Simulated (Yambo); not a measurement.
```xyz
3
Lattice="3.1377 0.0000 0.0000 -1.5688 2.8305 0.0000 0.0000 0.0000 16.3000" Properties=species:S:1:pos:R:3 pbc="T T T"
Se     0.0000     0.0052    -1.6875
Se     0.0000     0.0052     1.6875
Mo     0.0000     1.8766     0.0000
```

Response from Yambo on norm-conserving PBEsol (Quantum ESPRESSO, 86 Ry, without SOC) bands: 24×24×1 mesh, 51 bands, 2 Ry local-field block, 0.2 eV broadening.

**Question.** Give the static in-plane polarisability without and with local fields along each axis.

**Answer.** 
```json
[
 {"field along": "x", "α(0), independent particles (Å)": "8.27", "α(0), RPA with local fields (Å)": "7.97", "screening length 2πα (Å)": "50.0"},
 {"field along": "y", "α(0), independent particles (Å)": "8.60", "α(0), RPA with local fields (Å)": "8.26", "screening length 2πα (Å)": "51.9"}
]
```
Electronic (clamped-ion) response only. PBEsol gaps are usually too small, which raises these values. Convergence of the RPA response with its 24×24×1 mesh was not tested. x, y and z are Cartesian axes of the cell as given.

Geometry strained from the cell relaxed with PBEsol, atoms relaxed again.
